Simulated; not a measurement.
ZrO2:
```yaml
crystal:
  lattice:
    - [5.55246, 0.00000, 0.00000]
    - [0.00000, 9.98534, 0.00000]
    - [0.00000, 0.00000, 5.77861]
  atoms:
    - { symbol: Zr, position: [0.14811, 0.12977, 0.90688] }
    - { symbol: Zr, position: [0.64811, 0.37023, 0.09312] }
    - { symbol: Zr, position: [0.35189, 0.87023, 0.40688] }
    - { symbol: Zr, position: [0.85189, 0.62977, 0.59312] }
    - { symbol: Zr, position: [0.85189, 0.87023, 0.09312] }
    - { symbol: Zr, position: [0.35189, 0.62977, 0.90688] }
    - { symbol: Zr, position: [0.64811, 0.12977, 0.59312] }
    - { symbol: Zr, position: [0.14811, 0.37023, 0.40688] }
    - { symbol: O, position: [0.83000, 0.01470, 0.84471] }
    - { symbol: O, position: [0.33000, 0.48530, 0.15529] }
    - { symbol: O, position: [0.67000, 0.98530, 0.34471] }
    - { symbol: O, position: [0.17000, 0.51470, 0.65529] }
    - { symbol: O, position: [0.17000, 0.98530, 0.15529] }
    - { symbol: O, position: [0.67000, 0.51470, 0.84471] }
    - { symbol: O, position: [0.33000, 0.01470, 0.65529] }
    - { symbol: O, position: [0.83000, 0.48530, 0.34471] }
    - { symbol: O, position: [0.47592, 0.23194, 0.87608] }
    - { symbol: O, position: [0.97592, 0.26806, 0.12392] }
    - { symbol: O, position: [0.02408, 0.76806, 0.37608] }
    - { symbol: O, position: [0.52408, 0.73194, 0.62392] }
    - { symbol: O, position: [0.52408, 0.76806, 0.12392] }
    - { symbol: O, position: [0.02408, 0.73194, 0.87608] }
    - { symbol: O, position: [0.97592, 0.23194, 0.62392] }
    - { symbol: O, position: [0.47592, 0.26806, 0.37608] }
```

Relaxed with r²SCAN. Special points in fractions of this cell's reciprocal vectors: Γ (0.000, 0.000, 0.000); X (0.500, 0.000, 0.000); S (0.500, 0.500, 0.000); Y (0.000, 0.500, 0.000); Z (0.000, 0.000, 0.500); U (0.500, 0.000, 0.500); R (0.500, 0.500, 0.500); T (0.000, 0.500, 0.500).

List the band energies nearest the valence-band maximum at these points for the unnamed program at the r²SCAN level (PAW).

In eV from the valence-band maximum; about four levels below and three above (degenerate sets whole), none deeper than 8.9 eV; points with the same levels are listed once.

```tsv
k	below	above
Γ	-0.49 -0.24 -0.10 0.00	4.37 5.00 5.12
X	-0.40 -0.40 -0.12 -0.12	4.76 4.76 5.13 5.13
S	-0.23 -0.23 -0.23 -0.23	4.99 4.99 4.99 4.99
Y	-0.20 -0.20 -0.18 -0.18	4.69 4.69 5.13 5.13
Z	-0.57 -0.57 -0.51 -0.51	5.17 5.17 5.32 5.32
U	-0.52 -0.52 -0.52 -0.52	5.13 5.13 5.13 5.13
R	-0.45 -0.45 -0.45 -0.45	5.22 5.22 5.22 5.22
T	-0.42 -0.42 -0.42 -0.42	5.26 5.26 5.26 5.26
```

Space group Pbca. The cell is a constructed one: a structure type filled with these elements; the Crystallography Open Database copy checked does not list it. It is not the phase usual at ambient conditions (space group No. 14). The cell was relaxed with r²SCAN under the symmetry of its start; its stability against distortions is not shown here. The run is not spin-polarised. Spin–orbit coupling is left out wherever it is not named.

Potentials: the later of the program's two PAW sets.
